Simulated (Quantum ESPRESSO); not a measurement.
```
MgH2
1.0
    4.86375     0.00000     0.00000
    0.00000     4.64601     0.00000
    0.00000     0.00000     4.73867
Mg H
4 8
Direct
  0.97039   0.73607   0.74844
  0.02961   0.26393   0.24844
  0.52961   0.73607   0.24844
  0.47039   0.26393   0.74844
  0.24279   0.55397   0.02882
  0.75721   0.44603   0.52882
  0.25721   0.55397   0.52882
  0.74279   0.44603   0.02882
  0.37978   0.09363   0.36114
  0.62022   0.90637   0.86114
  0.12022   0.09363   0.86114
  0.87978   0.90637   0.36114
```
The cell comes from the Materials Project (a computed structure). It is MgH2 in Pca2₁; whether this form has been observed was not checked. Stability against distortions was not tested.

A lattice sum over point charges, one formal value an element (Mg +2, H -1), with no Sternheimer factor, costs far less than a self-consistent run. Taken along the main axis of each site's self-consistent tensor, it gives:

| site | V along that axis, point charges (a.u.) |
|---|---|
| Mg (atoms 1, 2, 3, 4) | 0.015 |

Q: How do the values of the PAW reconstruction of the field gradient on a scalar-relativistic PBE ground state (a modified build of Quantum ESPRESSO, JTH datasets) compare?

A: 
```csv
site,"Vzz, PAW (a.u.)",PAW over point charges
Mg,0.115,7.6
```
  Cores are frozen. Against all-electron runs on small test molecules, this scheme's |Vzz| missed by −3 to +1 % on H. Mg had no test against all-electron runs. Where η passes 0.9 the sign of Vzz means little.
